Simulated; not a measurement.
The relaxed structure here is a generated cell of Hf: the first start was made by placing the elements on the sites of a structure type, and the end was not matched to a known phase here, so it may be hypothetical. Known forms of Hf include space group No. 194.

The end point of a relaxation of Hf. The numbers are results of PBEsol (plane waves to 420 eV, PAW, scalar-relativistic), not measurements.

```xyz
1
Lattice="2.9472 0.0000 0.0000 -1.4736 2.5523 0.0000 0.0000 0.0000 2.9611" Properties=species:S:1:pos:R:3 pbc="T T T"
Hf     0.0000     0.0000     0.0000
```

### Question
Find the space group and the Wyckoff positions (tolerance 0.01 Å).

### Answer
Space group P6/mmm (No. 191); a = b = 2.947 Å, c = 2.961 Å, α = β = 90.00°, γ = 120.00°

```json
[
 {"atom": "Hf", "site": "1a", "symmetry": "6/mmm", "x": "0.0000", "y": "0.0000", "z": "0.0000"}
]
```

This is the AFLOW prototype A_hP1_191_a (A_f, as in Sn).

### Question
Give the shortest distances between elements (the closest pairs, up to four, under 3.6 Å).

### Answer
Hf–Hf 2.95 Å.

```json
{
  "volume_per_atom": "22.27 Å³",
  "band_gap": "no gap (metallic)",
  "Density of states at the Fermi level": "about 0.54 states/eV/atom (0.05 eV Fermi–Dirac broadening, 18×18×16 k-mesh)"
}
```

No spin polarisation in the result.

The run could not lose the symmetry of its start, so the end can be a saddle point.

It was reached from a disturbed copy of a Pm-3m (No. 221) cell (simple cubic type), against which it lies -0.63 eV/atom.
